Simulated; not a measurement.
The relaxed structure here is a generated cell of Ti3Al: the first start was made by placing the elements on the sites of a structure type, and the end was not matched to a known phase here, so it may be hypothetical. Known forms of Ti3Al include space group No. 194.

The end point of a relaxation of Ti₃Al. Level of theory: r2SCAN (plane waves to 500 eV, PAW, scalar-relativistic).

```xyz
8
Lattice="7.5610 0.0000 0.0000 -3.7805 6.5480 0.0000 0.0000 0.0000 2.9184" Properties=species:S:1:pos:R:3 pbc="T T T"
Ti     2.3269     0.0000     0.0000
Ti     1.1634     2.0151     1.4592
Ti    -1.1634     2.0151     0.0000
Ti     5.2342     0.0000     1.4592
Ti     2.6171     4.5329     0.0000
Ti    -2.6171     4.5329     1.4592
Al     0.0000     4.3654     0.7296
Al     3.7805     2.1827     2.1888
```

Q: Find the space group and the Wyckoff positions (tolerance 0.01 Å).

A: Space group P6₃22 (No. 182); a = b = 7.5610 Å, c = 2.9184 Å, α = β = 90.00°, γ = 120.00°

```tsv
atom	site	symmetry	x	y	z
Ti	6g	.2.	0.0000	0.3077	0.0000
Al	2c	3.2	0.3333	0.6667	0.2500
```

Q: Give the shortest distances between elements (the closest pairs, up to four, under 3.6 Å).

A: Al–Ti 2.72 Å; Ti–Ti 2.75 Å; Al–Al 2.92 Å.

```json
{
  "volume_per_atom": "18.06 Å³",
  "band_gap": "zero (metallic)",
  "Density of states at the Fermi level": "about 1.8 states/eV/atom (0.05 eV Fermi–Dirac broadening, 7×7×16 k-mesh)"
}
```

No spin polarisation in the result.

The run could not lower the symmetry of its start; a shaken copy of this end point relaxes with r2SCAN to P2₁/m (No. 11), 0.40 eV/atom lower.
